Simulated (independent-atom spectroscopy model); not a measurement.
## Ho₂O₃: microprobe k-ratios

Material: Ho₂O₃, density 9.347 g/cm³ (from a DFT-relaxed cell). k-ratios are calculated against notional pure-element standards by Monte Carlo with 8000 tracks; absorption is included, secondary fluorescence is not, and H to Be give no line. Absorption of lines under 1 keV comes from tables that are poor there, so their k-ratios are uncertain by tens of per cent; lines near an edge of the matrix are ill-defined too.

Input settings:

```yaml
task: "epma"
elements: ["Ho", "O"]
counts: [2, 3]
density: 9.347   # g/cm^3
beam_energy: 25.0   # keV
take_off_angle: 40   # deg
```

Beam 25 keV at normal incidence, take-off angle 40°.

```
 line  mass share (%)  k-ratio  k / mass fraction  escaping fraction  mean depth (nm)
Ho Lα            87.3    0.823               0.94               0.91              370
 O Kα            12.7   0.0410               0.32               0.10              480
```

Run: 0.82 s of CPU time on 1 thread of Intel(R) Xeon(R) Processor @ 2.60GHz (shared host), peak memory 0.87 GiB. The time includes the standards where they had not yet been cached.
